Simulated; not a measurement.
Relaxed candidate structures of NiSb, calculated with spin polarisation allowed (parallel starting moments):

A. Pm-3m (No. 221), cP2, CsCl type; a = b = c = 3.2637 Å, α = β = γ = 90.00°; Ni 1a (0.000, 0.000, 0.000); Sb 1b (0.500, 0.500, 0.500)

B. P6/mmm (No. 191), hP6, AFLOW prototype AB_hP6_191_f_ad (B35, as in CoSn); a = b = 5.4893 Å, c = 4.1624 Å, α = β = 90.00°, γ = 120.00°; Ni 3f (0.000, 0.500, 0.000); Sb 1a (0.000, 0.000, 0.000); Sb 2d (0.333, 0.667, 0.500)

C. P4₂/mmc (No. 131), tP8; a = 6.854 Å, b = 6.854 Å, c = 4.929 Å, α = 90.00°, β = 90.00°, γ = 90.00°; Ni 2e (0.000, 0.000, 0.250); Ni 2b (0.500, 0.500, 0.500); Sb 4j (0.303, 0.000, 0.000)

D. P6₃/mmc (No. 194), hP4, NiAs type; a = b = 3.9759 Å, c = 5.1600 Å, α = β = 90.00°, γ = 120.00°; Ni 2a (0.000, 0.000, 0.000); Sb 2d (0.667, 0.333, 0.250)

Question: Rank these by energy per atom (lowest first), as PBE (plane waves to 420 eV, PAW, scalar-relativistic) gives it.

Answer: D (reference, the lowest among the structures calculated here), B (+0.19 eV/atom), A (+0.39 eV/atom), C (+1.16 eV/atom)

Question: Which candidates keep a magnetic moment?

Answer: A: no moment; B: no moment; C: ferromagnetic, net 0.23 μB/atom; D: no moment.

1 run with a doubtful electronic state, a coarser numerical grid, an end not at rest or a source that can't be used is left out. 1 generated cell of layers, chains or molecules, poorly bound without dispersion, is left out. Each run could gain symmetry but not lose that of its start, so entries can be saddle points. From databases, or of a type measured for this composition: P6₃/mmc, hP4, NiAs type, non-magnetic; the others are generated cells (placed on structure types, drawn at random, substituted or restacked) that were not matched to a known phase here. Each structure is listed in the lowest spin state found for it. Energies are at zero temperature and pressure, without zero-point motion. Spin states reached: non-magnetic, ferromagnetic; non-magnetic ones ran without spin or lost their moments; spin orders were not searched systematically.
